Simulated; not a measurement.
InAs (rock salt), relaxed with r²SCAN (plane waves, PAW): a = 5.6814 Å, b = 5.6814 Å, c = 5.6814 Å, α = 90.00°, β = 90.00°, γ = 90.00°.

* **B₀ by P(V) fit (GPa)**: 71.3

Task: The same phase is relaxed and computed with PBEsol in the same code. What are the cell and these values now?

Result: a = 5.652 Å, b = 5.652 Å, c = 5.652 Å, α = 90.00°, β = 90.00°, γ = 90.00°.

- B₀ by P(V) fit (GPa) = 71.7

Not the usual ambient phase: InAs, rock salt. All cells were relaxed under the symmetry of their starts (and spin orders); stability against distortions was not tested throughout. Spin–orbit coupling is left out wherever it is not named.

Potentials: the later of the program's two PAW sets.

The program is a plane-wave DFT code.
